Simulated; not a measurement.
With PBE in a plane-wave PAW code, Ca3BiN in the anti-perovskite structure (Pm-3m) relaxes to a = 4.912 Å. N has 6 nearest neighbours from 2.46 Å (octahedral); Bi has 12 nearest neighbours from 3.47 Å (cuboctahedral). Its formation energy from the elements is -1.02 eV/atom, with no fitted shifts.

It is gapped at this level: 0.39 eV (direct). The valence maximum lies at Γ and the conduction minimum at Γ.

An equation-of-state fit gives a bulk modulus of 54.2 GPa.

The workflow started from an entry of the Crystallography Open Database (COD). Whether it is the stable phase at ambient conditions was not checked. The PBE relaxation kept the symmetry of its start; its stability against distortions is not shown here. The references are the lowest solids computed at this level, not always the standard phases (solids in place of the gases). Spin–orbit coupling is left out wherever it is not named.

Potentials: the later of the program's two PAW sets.
